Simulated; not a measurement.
The relaxation started from an entry of Materials Project.

The end point of a relaxation of Cs2KNiF6. Space group Fm-3m (No. 225). Calculation: r2SCAN (plane waves to 500 eV, PAW, scalar-relativistic).

Space group Fm-3m (No. 225); a = b = c = 8.913 Å, α = β = γ = 90.00°

| atom | site | symmetry | x | y | z |
|---|---|---|---|---|---|
| K | 4b | m-3m | 0.5000 | 0.5000 | 0.5000 |
| Cs | 8c | -43m | 0.2500 | 0.2500 | 0.2500 |
| Ni | 4a | m-3m | 0.0000 | 0.0000 | 0.0000 |
| F | 24e | 4m.m | 0.0000 | 0.0000 | 0.2114 |
(The calculation used a cell of 10 atoms; values per cell refer to that cell.)

```yaml
volume_per_atom: 17.70 Å³
band_gap: "no gap: a half-metal at this level (one spin channel is gapped at the Fermi level)"
magnetic_moment: net 0.10 μB/atom, ferromagnetic
shortest_distances: F–Ni 1.88 Å; F–K 2.57 Å; F–F 2.67 Å; Cs–F 3.17 Å
k-mesh: 9×9×9
```

Spin state reached: ferromagnetic (net 0.10 μB/atom), from parallel starting moments; other spin orders were not run from this start. r2SCAN tends to overstate moments in metals. No Hubbard U is applied. A magnetic insulating state can be missed without it. The program's look for a lower electronic state was skipped, cut short or left open in this run.

The run could not lose the symmetry of its start.
